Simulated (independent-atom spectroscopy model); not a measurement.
**X-ray reflectivity of Ir / CoSi₂ / BaTiO₃ / Cu / Si**

Model calculation of the specular X-ray reflectivity by Parratt recursion with Névot-Croce roughness and Henke factors; no beam divergence or background; θ is the grazing angle of incidence, not 2θ. Photon energy 8047.8 eV; layers from the top.

```
 layer  density (g/cm³)  thickness (nm)  roughness of its top (nm)
    Ir            19.67            52.9                       0.83
 CoSi₂             4.81            11.5                       0.43
BaTiO₃             5.36            6.24                       0.99
    Cu             7.89            9.68                       0.48
    Si             2.33       substrate                       0.79
```

(θ (°), log₁₀ R): (0.060, -0.01), (0.070, -0.01), (0.080, -0.01), (0.090, -0.01), (0.100, -0.02), (0.110, -0.02), (0.120, -0.02), (0.130, -0.02), (0.140, -0.02), (0.150, -0.03), (0.160, -0.03), (0.170, -0.03), (0.180, -0.03), (0.190, -0.03), (0.200, -0.03), (0.210, -0.04), (0.220, -0.04), (0.230, -0.04), (0.240, -0.04), (0.250, -0.04), (0.260, -0.05), (0.270, -0.05), (0.280, -0.05), (0.290, -0.05), (0.300, -0.06), (0.310, -0.06), (0.320, -0.06), (0.330, -0.07), (0.340, -0.07), (0.350, -0.07), (0.360, -0.08), (0.370, -0.08), (0.380, -0.08), (0.390, -0.09), (0.400, -0.09), (0.410, -0.10), (0.420, -0.10), (0.430, -0.11), (0.440, -0.11), (0.450, -0.12)

Away from its ends the grid shows no minima deeper than 0.02 in log₁₀ R, and log₁₀ R is -0.1 at 0.45°.
